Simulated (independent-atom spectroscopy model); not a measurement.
# X-ray reflectivity of TaN / MgO

Calculated: specular X-ray reflectivity by Parratt recursion with Névot-Croce roughness and Henke factors; no beam divergence or background; θ is the grazing angle of incidence, not 2θ. Photon energy 17479.3 eV; layers from the top.

```
layer  density (g/cm³)  thickness (nm)  roughness of its top (nm)
  TaN            13.12            4.91                       0.84
  MgO             3.58       substrate                       0.46
```

(θ (°), log₁₀ R): (0.100, -0.04), (0.150, -0.20), (0.200, -0.44), (0.250, -0.75), (0.300, -1.16), (0.350, -1.69), (0.400, -2.42), (0.450, -3.80), (0.500, -3.74), (0.550, -3.24), (0.600, -3.21), (0.650, -3.36), (0.700, -3.64), (0.750, -4.03), (0.800, -4.49), (0.850, -4.81), (0.900, -4.86), (0.950, -4.87), (1.000, -4.96), (1.050, -5.12), (1.100, -5.33), (1.150, -5.56), (1.200, -5.77), (1.250, -5.96), (1.300, -6.13), (1.350, -6.30), (1.400, -6.47), (1.450, -6.65), (1.500, -6.84), (1.550, -7.04), (1.600, -7.24), (1.650, -7.43), (1.700, -7.63), (1.750, -7.83), (1.800, -8.04), (1.850, -8.24), (1.900, -8.46), (1.950, -8.67), (2.000, -8.89)

The reflectivity stays below one half from 0.2° on. Away from its ends the grid shows 1 minimum deeper than 0.02 in log₁₀ R, and log₁₀ R is -8.9 at 2°.
